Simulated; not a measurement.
ZnS (NiAs type, P6_3/mmc), plane-wave PAW PBEsol. The conduction-band minimum lies at K, with 2 equivalent valleys. Second derivatives d²E/dk² of the lowest band at one valley (eV·Å²), along Cartesian directions:

| direction | d²E/dk² |
|---|---|
| [100] | 25.74 |
| [010] | 25.74 |
| [001] | 37.63 |
| [110] | 25.74 |
| [101] | 31.69 |
| [011] | 31.69 |

Question: Find the principal effective masses, the density-of-states mass and the conductivity mass.

Answer: Off-diagonal terms follow from H_xy = H[110] − (H_xx + H_yy)/2, and m*/mₑ = 7.620 eV·Å² over each eigenvalue: 0.20, 0.30, 0.30. One valley's DOS mass (m₁m₂m₃)^(1/3) = 0.26, conductivity mass 3/(Σ 1/mᵢ) = 0.26 mₑ.

Question: What effective density of states Nc follows at 300 K for parabolic valleys?

Answer: Nc = 2.509e19 × 2 × (0.26)^(3/2) ≈ 6.7e18 cm⁻³.

Question: With the computed static dielectric constant 67.9 (mean of the diagonal), estimate a hydrogenic donor's binding energy and radius.

Answer: E = 13.606 eV × 0.26/67.9² ≈ 0.77 meV; a = 0.529 Å × ε/m* ≈ 140 Å. Semilocal masses tend to be too small where the gap is.

The start of the workflow was typed in or built on a structure type; neither database checked (COD, Materials Project) lists it. It is not the phase usual at ambient conditions (space group No. 186, 216). Symmetry was held in the PBEsol relaxation; phonons on a q-mesh show weakly imaginary modes.

Potentials: the earlier of the program's two PAW sets. The files were generated under PBE; for other functionals the program regenerates the frozen cores, and for LDA and PBEsol the local potential too.
